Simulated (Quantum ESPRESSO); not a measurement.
```
CELL_PARAMETERS angstrom
      9.40474     0.00000     0.00000
      0.00000     9.40474     0.00000
      0.00000     0.00000     9.96461
ATOMIC_POSITIONS crystal
  Tl 0.15218 0.34782 0.25000
  Tl 0.84782 0.65218 0.75000
  Tl 0.65218 0.15218 0.25000
  Tl 0.34782 0.84782 0.75000
  Tl 0.84782 0.65218 0.25000
  Tl 0.15218 0.34782 0.75000
  Tl 0.34782 0.84782 0.25000
  Tl 0.65218 0.15218 0.75000
  Cd 0.00000 0.00000 0.00000
  Cd 0.50000 0.50000 0.50000
  I  0.80710 0.36367 0.50000
  I  0.19290 0.63633 0.50000
  I  0.63633 0.80710 0.50000
  I  0.36367 0.19290 0.50000
  I  0.30710 0.13633 0.00000
  I  0.69290 0.86367 0.00000
  I  0.13633 0.69290 0.00000
  I  0.86367 0.30710 0.00000
  I  0.00000 0.00000 0.28954
  I  0.00000 0.00000 0.71046
  I  0.50000 0.50000 0.21046
  I  0.50000 0.50000 0.78954
```
The geometry is a computed Materials Project entry, not a measured one. It is Tl4CdI6 in P4/mnc; whether this form has been observed was not checked. Stability against distortions was not tested.

A lattice sum over point charges, one formal value an element (Tl +1, Cd +2, I -1), with no Sternheimer factor, costs far less than a self-consistent run. Taken along the main axis of each site's self-consistent tensor, it gives:

```tsv
site	V along that axis, point charges (a.u.)
Cd (atoms 9, 10)	-0.008
I1 (atoms 11, 12, 13, 14, 15, 16, …)	0.008
I2 (atoms 19, 20, 21, 22)	0.010
```

**Question.** How do the values of the PAW reconstruction of the field gradient on a scalar-relativistic PBE ground state (a modified build of Quantum ESPRESSO, JTH datasets) compare?

**Answer.** 
```csv
site,"Vzz, PAW (a.u.)",PAW over point charges
Cd,-0.845,110
I1,0.663,83
I2,2.204,220
```
  Cores are frozen. Tl, Cd, I had no test against all-electron runs. Spin–orbit coupling is left out, a limit on Tl, I. Where η passes 0.9 the sign of Vzz means little.
